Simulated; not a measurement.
TaS2 (CdI2 type, P-3m1) under volume change, r²SCAN+D4 in a plane-wave PAW code, shape and atoms relaxed at each volume.

| V (Å³/atom) | E − E(relaxed) (meV/atom) | P (GPa) |
|---|---|---|
| 17.950 | 23.4 | 4.98 |
| 18.542 | 9.2 | 2.82 |
| 19.134 | [?] | [?] |
| 19.725 | 0.0 | 0.00 |
| 20.317 | 1.6 | -0.79 |
| 20.909 | [?] | [?] |
| 21.501 | 10.4 | -1.45 |

Q: Fill in the missing entries.

A: 
- 19.134, E − E(relaxed) (meV/atom): 2.0
- 19.134, P (GPa): 1.17
- 20.909, E − E(relaxed) (meV/atom): 5.4
- 20.909, P (GPa): -1.29

Q: What does a third-order Birch–Murnaghan fit give for V₀, B₀ and B′?

A: V₀ = 19.73 Å³/atom, B₀ = 31.4 GPa, B′ = 12.2.

This is a known high-temperature phase of the composition, computed here at zero pressure and temperature. Symmetry was held in the r²SCAN+D4 relaxation; its stability against distortions is not shown here. No spin polarisation was allowed. Scalar-relativistic: spin–orbit coupling is off unless named, which matters more the heavier the elements.

Potentials: the earlier of the program's two PAW sets. The files were generated under PBE; for other functionals the program regenerates the frozen cores, and for LDA and PBEsol the local potential too.
